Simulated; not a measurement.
Input:

Starting cell, ScSi (space group Cmcm):

```xyz
8
Lattice="3.9085 -9.7326 0.0000 1.9543 4.8663 0.0000 0.0000 0.0000 3.6107" Properties=species:S:1:pos:R:3 pbc="T T T"
Sc     1.9543     3.5149     2.7080
Sc     3.9085    -1.3514     2.7080
Sc     1.9543    -3.5149     0.9027
Sc     3.9085    -8.3812     0.9027
Si     1.9543     0.7956     2.7080
Si     3.9085    -4.0706     2.7080
Si     1.9543    -0.7956     0.9027
Si     3.9085    -5.6619     0.9027
```

The atoms are displaced by Q × the pattern below (from a DFPT mode at S = (0.5, 0.0, 0.0), largest move 1; Q in Å), at fixed cell. (q is in reciprocal vectors of the primitive cell; the cell shown is doubled to hold the pattern.)

```tsv
atom	x	y	z
Sc1	0.164	0.549	0.000
Sc2	-0.164	-0.549	0.000
Sc3	0.164	0.549	0.000
Sc4	-0.164	-0.549	0.000
Si5	-0.927	-0.376	0.000
Si6	0.927	0.376	0.000
Si7	-0.927	-0.376	0.000
Si8	0.927	0.376	0.000
```

Calculation: LDA (plane waves to 420 eV, PAW, scalar-relativistic). k mesh 7×13×13 (Γ-centred), Fermi-Dirac smearing 0.05 eV. Energies are smeared free energies. With partly filled bands, energies and forces of such displacements shift with the k mesh and the smearing. ScSi is run without spin polarisation. ScSi was relaxed with its symmetry unable to fall. This structure of ScSi comes from the Materials Project and wasn't matched to a measured cell, so whether it has been observed is unchecked. The zero of ΔE is the undisplaced structure.

The scan covers Q from -0.180 to 0.180 Å in 13 points.

Task: Which space group does the distorted structure have?

Result: P2_1/m (No. 11), lowered from Cmcm.

Task: What is the energy change at Q = 0.180 Å?

Result: 1062 meV/cell.

Task: What harmonic wavenumber does the curvature at Q = 0 give?

Result: 321 cm⁻¹.

(For displaced atoms, the force is minus the slope of the energy, and its curvature is a force constant, which sets phonon frequencies.)
